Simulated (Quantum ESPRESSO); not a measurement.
## Electric field gradients in BaSr(BrF)2 (changed cell)

```
CELL_PARAMETERS angstrom
      4.40049     0.00000     0.00000
      0.00000     4.40049     0.00000
      0.00000     0.00000     7.57879
ATOMIC_POSITIONS crystal
  Ba 0.00000 0.50000 0.80755
  Sr 0.50000 0.00000 0.18345
  Br 0.50000 0.00000 0.64009
  Br 0.00000 0.50000 0.34712
  F  0.50000 0.50000 0.01090
  F  0.00000 0.00000 0.01090
```
The cell was made here from a computed Materials Project entry: one of 2 Sr replaced by Ba, cell and atoms relaxed (PBE without dispersion, pw.x of a modified build of Quantum ESPRESSO, symmetry kept). The parent is SrBrF in P4/nmm; whether this form has been observed was not checked. The swapped cell is a model, not a known phase. Stability against distortions was not tested.

Principal values are ordered |Vxx| ≤ |Vyy| ≤ |Vzz|, η = (Vxx − Vyy)/Vzz, and C_Q = eQVzz/h is given by its size. Cores are frozen. Against all-electron runs on small test molecules, this scheme's |Vzz| missed by −5 % on Br, −6 to +4 % (−29 % in KF) on F. Ba, Sr had no test against all-electron runs. Spin–orbit coupling is left out, a limit on Ba.

Quadrupole moments taken as inputs (sizes, barn, from the tables of PySCF and pymatgen): ¹³⁷Ba 0.245, ⁸⁷Sr 0.305, ⁷⁹Br 0.313.

Q: What do the calculations give at each independent site (field gradients by PBE PAW (JTH datasets; density from pw.x of Quantum ESPRESSO, gradients reconstructed from it by a script), 22.5 Ha, k-mesh 5×5×3 through Γ)?

A: 
```
site            site symmetry  Vzz (10²¹ V/m²)   η_Q       ∣C_Q∣ (MHz)
--------------  -------------  ---------------  ----  ----------------
Ba (atom 1)               4mm             0.65  0.00      3.85 (¹³⁷Ba)
Sr (atom 2)               4mm             3.26  0.00       24.0 (⁸⁷Sr)
Br1 (atom 3)              4mm        under 0.2     –  under 1.5 (⁷⁹Br)
Br2 (atom 4)              4mm            -3.65  0.00       27.6 (⁷⁹Br)
F (atoms 5, 6)            2mm             1.17  0.65                 –
```
